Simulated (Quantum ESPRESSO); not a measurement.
```yaml
crystal:
  lattice:
    - [6.46929, 0.00000, 0.00000]
    - [0.00000, 6.46929, 0.00000]
    - [0.00000, 0.00000, 4.10064]
  atoms:
    - { symbol: Ca, position: [0.50000, 0.50000, 0.50000] }
    - { symbol: Ca, position: [0.00000, 0.00000, 0.00000] }
    - { symbol: Cl, position: [0.69788, 0.69788, 0.00000] }
    - { symbol: Cl, position: [0.30212, 0.30212, 0.00000] }
    - { symbol: Cl, position: [0.80212, 0.19788, 0.50000] }
    - { symbol: Cl, position: [0.19788, 0.80212, 0.50000] }
```
The cell was made here from a computed Materials Project entry: strained by -2 % along the unique axis and by +1 % across it, atoms relaxed (PBE without dispersion, pw.x of a modified build of Quantum ESPRESSO, symmetry kept). The parent is CaCl2 in P4₂/mnm; whether this form has been observed was not checked. Stability against distortions was not tested.

A lattice sum over point charges, one formal value an element (Ca +2, Cl -1), with no Sternheimer factor, costs far less than a self-consistent run. Taken along the main axis of each site's self-consistent tensor, it gives:

| site | V along that axis, point charges (a.u.) |
|---|---|
| Ca (atoms 1, 2) | 0.002 |
| Cl (atoms 3, 4, 5, 6) | -0.036 |

Question: How do the values of the PAW reconstruction of the field gradient on a scalar-relativistic PBE ground state (Quantum ESPRESSO, JTH datasets) compare?

Answer: 
```
site  Vzz, PAW (a.u.)  PAW over point charges
----  ---------------  ----------------------
Ca             -0.083                       –
Cl             -0.531                      15
```
  Cores are frozen. Against all-electron runs on small test molecules, this scheme's |Vzz| missed by −3 to −9 % on Cl. Ca had no test against all-electron runs.
